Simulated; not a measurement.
LuAlN₂ in space group Pna2_1 (No. 33; Lu on 4a, Al on 4a, N on 4a, N on 4a) under volume change, plane-wave PAW r²SCAN, shape and atoms relaxed at each volume.

```csv
V (Å³/atom),E − E(relaxed) (meV/atom),P (GPa),gap on the k-mesh (eV)
12.321,(withheld),(withheld),(withheld)
12.715,6.3,5.20,3.22
13.108,0.0,0.01,3.29
13.501,(withheld),(withheld),(withheld)
13.894,21.8,-8.50,3.24
```

Q: What belongs in the gaps?

A: 
- 13.501, E − E(relaxed) (meV/atom): 5.7
- 13.501, P (GPa): -4.54
- 13.501, gap on the k-mesh (eV): 3.34
- 12.321, E − E(relaxed) (meV/atom): 26.1
- 12.321, P (GPa): 11.09
- 12.321, gap on the k-mesh (eV): 3.14

Q: What does a third-order Birch–Murnaghan fit give for V₀, B₀ and B′?

A: V₀ = 13.11 Å³/atom, B₀ = 161 GPa, B′ = 3.4.

The start of the workflow was typed in or built on a structure type; neither database checked (COD, Materials Project) lists it. Its standing as an ambient phase is unchecked. The cell was relaxed with r²SCAN under the symmetry of its start; its stability against distortions is not shown here. Scalar-relativistic: spin–orbit coupling is off unless named, which matters more the heavier the elements.

Potentials: the earlier of the program's two PAW sets. The files were generated under PBE; for other functionals the program regenerates the frozen cores, and for LDA and PBEsol the local potential too.
